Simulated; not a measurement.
WC:
```
CELL_PARAMETERS angstrom
      0.00000     2.18273     2.18273
      2.18273     0.00000     2.18273
      2.18273     2.18273     0.00000
ATOMIC_POSITIONS crystal
  W  0.00000 0.00000 0.00000
  C  0.50000 0.50000 0.50000
```

Relaxed with r²SCAN. Special points in fractions of this cell's reciprocal vectors: Γ (0.000, 0.000, 0.000); X (0.500, 0.000, 0.500); U (0.625, 0.250, 0.625); K (0.375, 0.375, 0.750); L (0.500, 0.500, 0.500); W (0.500, 0.250, 0.750).

**Question.** List the band energies nearest the Fermi level at these points for the unnamed program at the r²SCAN level (PAW).

**Answer.** In eV from the Fermi level; about four levels below and three above (degenerate sets whole), none deeper than 8.9 eV; … stands for higher levels left out; points with the same levels are listed once.

```
k                                below           above
-  -----------------------------------  --------------
Γ        -1.26 -1.26 -1.26 -1.08 -1.08               …
X              -6.07 -6.00 -2.79 -2.79  0.84 2.32 2.32
U              -7.41 -6.33 -5.28 -1.83  1.44 2.60 5.05
L                          -7.10 -7.10  1.04 1.04 2.47
W                    -6.79 -6.46 -6.46  0.44 0.44 2.33
```

Space group Fm-3m (rock salt). The first step of the workflow began from a Materials Project structure, measured or hypothetical; the Crystallography Open Database copy checked does not list it. It is not the phase usual at ambient conditions (space group No. 187). The r²SCAN relaxation kept the symmetry of its start; its stability against distortions is not shown here. The run is not spin-polarised. Its formation energy is positive at this level, so the cell may be metastable or incomplete. Scalar-relativistic: spin–orbit coupling is off unless named, which matters more the heavier the elements.

Potentials: the earlier of the program's two PAW sets.
